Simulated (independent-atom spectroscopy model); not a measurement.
Calculated: specular X-ray reflectivity by Parratt recursion with Névot-Croce roughness and Henke factors; no beam divergence or background; θ is the grazing angle of incidence, not 2θ. Photon energy 8047.8 eV (λ = 1.5406 Å).

Question: A film of CeO₂ lies on SiO₂ (density 2.2 g/cm³, roughness 0.81 nm). What thickness, density and surface roughness give this curve?

| θ (°) | log₁₀ R |
| --- | --- |
| 0.1 | -0.04 |
| 0.15 | -0.06 |
| 0.2 | -0.10 |
| 0.25 | -0.21 |
| 0.3 | -0.33 |
| 0.35 | -0.50 |
| 0.4 | -0.71 |
| 0.45 | -1.00 |
| 0.5 | -1.36 |
| 0.55 | -1.82 |
| 0.6 | -2.43 |
| 0.65 | -3.02 |
| 0.7 | -2.87 |
| 0.75 | -2.66 |
| 0.8 | -2.60 |
| 0.85 | -2.65 |
| 0.9 | -2.77 |
| 0.95 | -2.98 |
| 1 | -3.26 |
| 1.05 | -3.65 |
| 1.1 | -4.17 |
| 1.15 | -4.60 |
| 1.2 | -4.41 |
| 1.25 | -4.19 |
| 1.3 | -4.10 |
| 1.35 | -4.12 |
| 1.4 | -4.21 |
| 1.45 | -4.37 |
| 1.5 | -4.61 |
| 1.55 | -4.94 |
| 1.6 | -5.38 |
| 1.65 | -5.88 |
| 1.7 | -5.99 |
| 1.75 | -5.77 |
| 1.8 | -5.64 |
| 1.85 | -5.61 |
| 1.9 | -5.67 |
| 1.95 | -5.81 |
| 2 | -6.01 |
| 2.05 | -6.28 |
| 2.1 | -6.65 |
| 2.15 | -7.10 |
| 2.2 | -7.50 |
| 2.25 | -7.50 |
| 2.3 | -7.35 |
| 2.35 | -7.29 |
| 2.4 | -7.32 |
| 2.45 | -7.42 |
| 2.5 | -7.59 |
| 2.55 | -7.83 |

Answer: The curve was made with thickness 8.13 nm, density 6.97 g/cm³ and roughness 0.78 nm. In a fit the fringe spacing fixes the thickness, the fringe contrast, and the critical angle where the film's is the higher one, the density, and the decay at high angle the roughness. Three successive clear minima on this grid, from 1.15° to 2.2°, give λ/(2Δsin θ) ≈ 8.4 nm without a refraction correction.
